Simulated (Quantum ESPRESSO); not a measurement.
Li2AlBH8, space group P3m1 (No. 156):

```xyz
12
Lattice="4.5702 0.0000 0.0000 -2.2851 3.9579 0.0000 0.0000 0.0000 8.2835" Properties=species:S:1:pos:R:3 pbc="T T T"
Li     0.0000     2.6386     0.8916
Li     2.2851     1.3193     5.5304
Al     0.0000     2.6386     4.3253
B      2.2851     1.3193     0.2684
H      0.0000     2.6386     2.7124
H      2.2851     1.3193     7.3276
H      0.0000     1.1668     4.9850
H      3.2918     0.7381     0.6700
H      1.2746     3.3745     4.9850
H      2.2851     2.4818     0.6700
H     -1.2746     3.3745     4.9850
H      1.2784     0.7381     0.6700
```
The cell was made here from a computed Materials Project entry: one of 2 B replaced by Al, cell and atoms relaxed (PBE without dispersion, pw.x of a modified build of Quantum ESPRESSO, symmetry kept). The parent is LiBH4 in P6₃mc; whether this form has been observed was not checked. The swapped cell is a model, not a known phase. Stability against distortions was not tested.

```csv
site,Wyckoff letter,site symmetry
Li1,b,3m
Li2,c,3m
Al,b,3m
B,c,3m
H1,b,3m
H2,c,3m
H3,d,m
H4,d,m
```

Cores are frozen. Against all-electron runs on small test molecules, this scheme's |Vzz| missed by −7 % on Al, +19 % on B, −3 to +1 % on H.

Where does symmetry force the field gradient to vanish or to be axial, and what does the PAW reconstruction of the field gradient on a scalar-relativistic PBE ground state (Quantum ESPRESSO, JTH datasets) give?


| site | by symmetry | Vzz (a.u.) | η_Q |
|---|---|---|---|
| Li1 | axial, η = 0 (an axis of order 3 or more) | under 0.02 | – |
| Li2 | axial, η = 0 (an axis of order 3 or more) | under 0.02 | – |
| Al | axial, η = 0 (an axis of order 3 or more) | 0.063 | 0.00 |
| B | axial, η = 0 (an axis of order 3 or more) | 0.034 | 0.00 |
| H1 | axial, η = 0 (an axis of order 3 or more) | 0.132 | 0.00 |
| H2 | axial, η = 0 (an axis of order 3 or more) | 0.227 | 0.00 |
| H3 | η is free | 0.090 | 0.08 |
| H4 | η is free | 0.174 | 0.11 |
